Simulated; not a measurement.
## CmZn in the CsCl-type structure

Level of theory: DFT, PBE, scalar-relativistic, collinear spin; plane waves to 420 eV with PAW datasets, Γ-centred 10×10×10 mesh, 0.05 eV Gaussian smearing; PAW files: the program's generated set soft_2.

```
CELL_PARAMETERS angstrom
3.59680 0.00000 0.00000
0.00000 3.59680 0.00000
0.00000 0.00000 3.59680
ATOMIC_POSITIONS crystal
Cm 0.00000 0.00000 0.00000
Zn 0.50000 0.50000 0.50000
```

This is a trial structure made by placing the elements on a prototype's sites, so it needn't be the stable form.

The geometry is fixed. Moments are started on Cm in several ways. q is the propagation vector of an order in a doubled cell, in units of this cell's reciprocal vectors; doubled cells take an equivalent mesh or are counted from a ferromagnetic run in the same cell, unless said otherwise. Energies count from the first row, the state in which the cell was relaxed.

The starts:
- ferromagnetic
- no spin polarisation
- antiparallel, q = (0, 0, 1/2)
- antiparallel, q = (0, 1/2, 1/2)
- antiparallel, q = (1/2, 1/2, 1/2)

Which start ends lowest?

Lowest: ferromagnetic.

```tsv
start	largest typed moment (μB)	ΔE (meV/atom)	gap on the mesh (eV)	P (GPa)	final spin moments (μB)
ferromagnetic	7.52	0.0	metal	0.0	Cm 6.82
no spin polarisation	0.00	2331.4	metal	-6.4	none
antiparallel, q = (0, 0, 1/2)	7.00	19.8	metal	0.6	Cm 6.79, -6.79
antiparallel, q = (0, 1/2, 1/2)	7.00	30.5	metal	0.7	Cm 6.79, -6.79
antiparallel, q = (1/2, 1/2, 1/2)	7.00	18.9	metal	0.7	Cm 6.75, -6.75
```

The program noted a lower state or an instability beside: antiparallel, q = (0, 0, 1/2); antiparallel, q = (0, 1/2, 1/2); antiparallel, q = (1/2, 1/2, 1/2). The lower rows of the table may be what it saw.

The row without spin polarisation prices the pairing of the open shell's electrons, not a magnetic ordering energy.

Only orders that fit these small cells were tried, so the real crystal's order may be another.

Without a U the 5f levels of Cm lie too near the Fermi level, so their share of the states there, and what hangs on it, is overstated. These numbers lack spin–orbit coupling. Site moments are of spin, integrated over atomic spheres.

The state of the open shells isn't shown to be the lowest.

Cost: 7 of the runs behind this (inputs of 2 to 4 atoms) needed 1.5 to 15 s of wall time each (median 6.8 s), on 2 threads (processor not recorded). The program was a development build.
